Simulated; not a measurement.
## AcSb (antiNiAs structure)

Level of theory: DFT, PBE, scalar-relativistic, no spin polarisation; plane waves to 600 eV with PAW datasets, 8×8×4 k-mesh, Gaussian smearing of 0.05 eV; PAW files: the program's generated set soft_2.

```
CELL_PARAMETERS angstrom
4.68078 0.00000 0.00000
-2.34039 4.05367 0.00000
0.00000 0.00000 8.20036
ATOMIC_POSITIONS crystal
Ac 0.33333 0.66667 0.25000
Ac 0.66667 0.33333 0.75000
Sb 0.00000 0.00000 0.00000
Sb 0.00000 0.00000 0.50000
```

This is a trial structure made by placing the elements on a prototype's sites, so it needn't be the stable form.

- Space group: P6_3/mmc (No. 194)
- Volume: 38.90 Å³/atom
- Band gap: zero (metallic)
- Density of states at the Fermi level: about 0.2 states/(eV·atom)
- Formation energy from the elements (0 K, uncorrected): -1.13 eV/atom
- Pressure derivative B0′: 4.1

(1) Fill in the f electrons (orthogonalised atomic orbitals) (PBE).

(2) What does PBE give for the bulk modulus (Birch–Murnaghan)?

(3) What does PBE give for the Bader charges?

Answers:

(1) Ac 0.39.

(2) 47 GPa.

(3) Ac 1.61; Sb -1.61 e.

Bader charges against formal ones: Ac +1.61 (+3), Sb −1.61 (−3). The cations give up 54 % of the formal charge; Bader charges stay under formal ones because the anions' density reaches into the cations' basins, the more so the higher the formal charge and the softer the anion.

Formal charges Ac³⁺, Sb³⁻ balance and leave closed shells on every ion, yet the run finds no gap: the anions' valence bands overlap the cations' empty bands by 0.4 eV on the mesh. A better functional would shrink the overlap, but with one this large it would likely leave a semimetal or metal.

No spin–orbit coupling, a notable omission for heavy elements.

Wall-clock times with 4 atoms in the input, where recorded: PBE fixed-volume relaxation (7 runs), 37 to 65 s each; PBE single point, 2 min. They ran on 2 threads (processor not recorded). The times give a sense of scale, and aren't a controlled comparison. The program was a development build.
